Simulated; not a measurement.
A starting guess for CuF2:

```
CELL_PARAMETERS angstrom
      3.30900     0.00000     0.00000
      0.00000     4.56900     0.00000
     -2.77045     0.00000     4.59082
ATOMIC_POSITIONS crystal
  Cu 0.00000 0.00000 0.00000
  Cu 0.00000 0.50000 0.50000
  F  0.25580 0.29680 0.29510
  F  0.74420 0.79680 0.20490
  F  0.74420 0.70320 0.70490
  F  0.25580 0.20320 0.79510
```

Task: What pressure and largest force component does DFT-r²SCAN with PAW potentials find here?

Result: -2.6 GPa and 0.19 eV/Å.

Task: Cell and atoms are relaxed under the start's symmetry. What changes?

Result: The volume shrinks by 1.1 % and the energy changes by -5 meV/atom; space group P2_1/c. Structure at the end of this first relaxation, on a coarse k-mesh:
```
CELL_PARAMETERS angstrom
      3.25301     0.00000    -0.01437
      0.00000     4.63273     0.00000
     -2.74351     0.00000     4.56778
ATOMIC_POSITIONS crystal
  Cu 0.00000 0.00000 0.00000
  Cu 0.00000 0.50000 0.50000
  F  0.23550 0.29303 0.29043
  F  0.76450 0.79303 0.20957
  F  0.76450 0.70697 0.70957
  F  0.23550 0.20697 0.79043
```

The workflow started from an entry of the Crystallography Open Database (COD). Its standing as an ambient phase is unchecked. The cell was relaxed with r²SCAN under the symmetry of its start; its stability against distortions is not shown here. No spin polarisation was allowed, although Cu²⁺ (d⁹) carries a magnetic moment in CuF2: the pressure, forces and relaxed cell belong to a non-magnetic state without a gap, not to the magnetic, insulating ground state. No Hubbard U is applied.

Potentials: the later of the program's two PAW sets.
